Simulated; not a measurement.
GaSb in space group I-4m2 (No. 119; Ga on 2d, Sb on 2a) at seven volumes, the unnamed program at the LDA level (PAW), shape and atoms relaxed at each. One row is withheld.

```tsv
V (Å³/atom)	P (GPa)
20.248	7.70
20.915	4.68
21.583	2.14
22.250	0.00
22.918	-1.78
23.585	?
24.253	-4.52
```

Fit the shown pressures and predict the withheld one.

Third-order Birch–Murnaghan: P = (3/2)B₀(x^(7/2) − x^(5/2))[1 + (3/4)(B′ − 4)(x − 1)] with x = (V₀/V)^(2/3). Least squares on the six rows gives V₀ = 22.253 Å³/atom, B₀ = 64.79 GPa, B′ = 4.88. At V = 23.585, x = 0.9620 and P = -3.27 GPa. The run itself gave -3.27 GPa.

The workflow started from a Materials Project entry (that database holds measured and hypothetical structures alike); the Crystallography Open Database copy checked does not list it. It is not the phase usual at ambient conditions (space group No. 216). The cell was relaxed with LDA under the symmetry of its start; its stability against distortions is not shown here. Scalar-relativistic: spin–orbit coupling is off unless named, which matters more the heavier the elements.

Potentials: the later of the program's two PAW sets.
